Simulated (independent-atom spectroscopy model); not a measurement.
**Electron backscattering and penetration of BaHo₂O₄**

Material: BaHo₂O₄, density 8.176 g/cm³ (from a DFT-relaxed cell). Monte Carlo simulation with 6000 electron tracks, free-atom Dirac elastic cross sections and the Joy-Luo stopping power; no straggling, secondaries or channelling.

Input settings:

```yaml
task: "sem"
elements: ["Ba", "Ho", "O"]
counts: [1, 2, 4]
density: 8.176   # g/cm^3
beam_energy: [15, 20, 25]   # keV
tilt: 45   # deg
```

Beam tilt 45° from the normal.

| beam (keV) | backscatter coefficient | mean exit energy / beam energy | depth holding 99 % of tracks (nm) | median deposition depth (nm) | radius holding 90 % of exits (nm) |
| --- | --- | --- | --- | --- | --- |
| 15 | 0.50 | 0.78 | 690 | 190 | 410 |
| 20 | 0.51 | 0.78 | 1100 | 300 | 630 |
| 25 | 0.50 | 0.78 | 1600 | 430 | 910 |

Run: 1.9 s of CPU time on 1 thread of Intel(R) Xeon(R) Processor @ 2.60GHz (shared host), peak memory 0.87 GiB.
